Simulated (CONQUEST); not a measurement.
CONQUEST run on ZnS (P6_3mc, 16 atoms in the cell; from Materials Project mp-10281, changed as shown): self-consistent single point.

Computed with PBE, numerical atomic orbitals double-zeta with polarisation (the shipped basis), PseudoDojo norm-conserving potentials made for PBE (CONQUEST 1.3).

The change in words: volume scaled by 1.02. Reference geometry (P6_3mc):
```
CELL_PARAMETERS angstrom
      3.80895     0.00000     0.00000
      0.00000     6.59729     0.00000
      0.00000     0.00000    12.45260
ATOMIC_POSITIONS crystal
  Zn 0.50000 0.16667 0.74993
  Zn 0.00000 0.33333 0.24993
  Zn 0.00000 0.00000 0.50000
  Zn 0.00000 0.00000 0.00000
  Zn 0.00000 0.66667 0.74993
  Zn 0.50000 0.83333 0.24993
  Zn 0.50000 0.50000 0.50000
  Zn 0.50000 0.50000 0.00000
  S  0.50000 0.16667 0.93773
  S  0.00000 0.33333 0.43773
  S  0.00000 0.00000 0.68734
  S  0.00000 0.00000 0.18734
  S  0.00000 0.66667 0.93773
  S  0.50000 0.83333 0.43773
  S  0.50000 0.50000 0.68734
  S  0.50000 0.50000 0.18734
```

Reference input (self-consistent single point, DFT, PBE, numerical atomic orbitals double-zeta with polarisation (the shipped basis), PseudoDojo norm-conserving potentials made for PBE): basis = DZP; Diag.MPMeshX, Y, Z = 4 2 1; potentials = PseudoDojo norm-conserving PBE; Grid.GridCutoff = 175 Ha; DM.SolutionMethod = diagon; Diag.MPShiftZ = 0.50000000; Diag.kT = 0.0001 Ha; minE.SCTolerance = 1.0e-06; SC.MaxIters = 100; SC.LinearMixingFactor = 0.3; SC.KerkerPreCondition = true; SC.KerkerFactor = 0.1 1/bohr. This run's input differs from it in these lines:

```diff
@@ -32,5 +32,5 @@
 # file: coords.dat
-     3.808950000      0.000000000      0.000000000
-     0.000000000      6.597295000      0.000000000
-     0.000000000      0.000000000     12.452600000
+     3.834177000      0.000000000      0.000000000
+     0.000000000      6.640989000      0.000000000
+     0.000000000      0.000000000     12.535074000
 16
```

Log, with long lists cut:

```
    new_SC_potl: Starting.  Tolerance:  0.10000E-05

    PulayMixSC: Starting Pulay mixing, A_up =  0.300 A_dn =  0.300
    PulayMixSC: Spin non-polarised calculation.
    PulayMixSC: with Kerker preconditioning, q0 =  0.100
          Harris-Foulkes Energy            :    -47921.021007002389524 eV
          (TS=0 as O(N) or entropic contribution is negligible)
          DFT Total Energy                 :    -47911.700481319872779 eV
          Total number of electrons        :       207.999999999996447
    PulayMixSC: Pulay iteration     1 residual:              0.10971E-02
   [... lines left out ...]
          (TS=0 as O(N) or entropic contribution is negligible)
          DFT Total Energy                 :    -47917.024934459630458 eV
          Total number of electrons        :       208.000156073534271
    PulayMixSC: Pulay iteration     6 residual:              0.17031E-05
          Harris-Foulkes Energy            :    -47917.024936977897596 eV
          (TS=0 as O(N) or entropic contribution is negligible)
          DFT Total Energy                 :    -47917.024937164576841 eV
          Total number of electrons        :       208.000156087110952
    PulayMixSC: Pulay iteration     7 residual:              0.85230E-06
    PulayMixSC: Reached SCF tolerance of  0.85230E-06 after      7 iterations
      | Number of electrons      =       208.000156
      |* band energy as 2Tr[K.H] =     -7739.622569498282246 eV
      |  screened ion-ion energy =    -41043.643194945485448 eV
      |  Ha correction           =       274.668599968782019 eV
      |  XC correction           =       591.573332718259621 eV
      |* Harris-Foulkes energy   =    -47917.024936977897596 eV
      |* DFT total energy        =    -47917.024937164576841 eV
      |  estimated accuracy      =         0.000000186684963 eV

    force: Forces on atoms (eV/A )
    force:  Atom   X              Y              Z
    force:     1   0.0000000000   0.0039839828   0.0275248283
    force:     2  -0.0000000000  -0.0039839828   0.0275248283
   [... lines left out ...]
    force:    16   0.0000000000  -0.0082206279   0.0071933464

    force: Maximum force :        0.02752483(eV/A ) on atom         6 in z direction
    force: Force Residual:        0.01935393 eV/A
    force: Total stress:         -2.94349247    -3.19997460    -3.11824715 GPa
    force: Average pressure:      3.08723807 GPa

    force: Finished force
    get_E_and_F: Change in energy during last step of electronic optimisation:  0.41919E-07
```

The run converged in 7 iterations. CONQUEST prints the stress tensor with tension positive. Against the reference run the free energy drops by 9.4 meV/atom and the pressure goes from 4.65 to 3.09 GPa.

The program uses no crystal symmetry, so grid and mesh can part values that symmetry would make equal. The atom-centred basis is finite, which shifts total energies and pressures against plane waves. The structure comes from a collection of computed structures, made at another level of theory; the collection holds predicted forms beside known ones.

Cost on one core: around 80 core-seconds (rough).
